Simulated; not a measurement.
K3Sb in space group Fm-3m (No. 225; K on 4b, K on 8c, Sb on 4a) under volume change, PBE in a plane-wave PAW code, scaled uniformly.

| V (Å³/atom) | E − E(relaxed) (meV/atom) | P (GPa) | gap on the k-mesh (eV) |
|---|---|---|---|
| 35.623 | [?] | [?] | [?] |
| 36.798 | [?] | [?] | [?] |
| 37.972 | 1.5 | 0.43 | 0.78 |
| 39.147 | 0.0 | 0.00 | 0.67 |
| 40.321 | 1.4 | -0.36 | 0.57 |
| 41.495 | 5.2 | -0.67 | 0.48 |
| 42.670 | 11.1 | -0.94 | 0.39 |

### Question
Fill in the missing entries.

### Answer

- 35.623, E − E(relaxed) (meV/atom): 15.3
- 35.623, P (GPa): 1.51
- 35.623, gap on the k-mesh (eV): 1.03
- 36.798, E − E(relaxed) (meV/atom): 6.4
- 36.798, P (GPa): 0.93
- 36.798, gap on the k-mesh (eV): 0.90

### Question
What does a third-order Birch–Murnaghan fit give for V₀, B₀ and B′?

### Answer
V₀ = 39.15 Å³/atom, B₀ = 13.1 GPa, B′ = 4.3.

### Question
How does the gap respond to pressure near equilibrium?

### Answer
dE_g/d ln V ≈ -3.5 eV, so dE_g/dP = −(dE_g/d ln V)/B₀ ≈ 270 meV/GPa (for the gap sampled on this mesh).

The first step of the workflow began from a Materials Project structure, measured or hypothetical; the Crystallography Open Database files this formula in space group No. 225, but the cells were not matched. Its standing as an ambient phase is unchecked. The cell was relaxed with PBE under the symmetry of its start; its stability against distortions is not shown here. Spin–orbit coupling is left out wherever it is not named.

Potentials: the later of the program's two PAW sets.
